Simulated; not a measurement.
Relaxed SnTe (rock salt):

```xyz
2
Lattice="0.0000 3.2044 3.2044 3.2044 0.0000 3.2044 3.2044 3.2044 0.0000" Properties=species:S:1:pos:R:3 pbc="T T T"
Te     0.0000     0.0000     0.0000
Sn     3.2044     3.2044     3.2044
```

Two-dimensional scan of atom 1 (Te, nearest neighbour Sn at 3.204 Å; its periodic images, 4.5 Å or more away, move with it): u runs along (1.000, 0.000, 0.000), v along (0.000, 0.000, 1.000) (Cartesian). Cell and other atoms are fixed.

All values below come from PBE (plane waves to 420 eV, PAW, scalar-relativistic). k mesh 7×7×7 (Γ-centred), Fermi-Dirac smearing 0.05 eV. E stands for the smeared free energy. SnTe was relaxed with its symmetry unable to fall. Spin-orbit coupling is left out, though Te is heavy.

Changes of ΔE (eV/cell) from the point u = 0.000 Å, v = 0.000 Å when one coordinate moves alone (two changes are said to add if the coupling is within 5 % of the smaller one, nearly so within 20 %):

```tsv
point	change
u = 0.000 Å, v = -0.480 Å	0.16233
u = 0.000 Å, v = -0.320 Å	0.02912
u = 0.000 Å, v = -0.160 Å	-0.00075
u = -0.480 Å, v = 0.000 Å	0.16233
u = -0.320 Å, v = 0.000 Å	0.02912
u = -0.160 Å, v = 0.000 Å	-0.00075
u = 0.160 Å, v = 0.000 Å	-0.00075
u = 0.320 Å, v = 0.000 Å	0.02912
u = 0.480 Å, v = 0.000 Å	0.16233
u = 0.000 Å, v = 0.160 Å	-0.00075
u = 0.000 Å, v = 0.320 Å	0.02912
u = 0.000 Å, v = 0.480 Å	0.16233
```

Problem. What is the change at u = 0.480 Å, v = 0.320 Å, where both move, and how far is it from the sum?

Solution. The sum of the single changes is 0.16233 + (0.02912) = 0.19145; the calculation gives 0.23861, so the coupling contributes 0.04716 (over 20 % of the smaller single change, not additive).

(A displaced cell: forces are minus the slopes of the energy, force constants its curvatures, and phonons follow from these.)
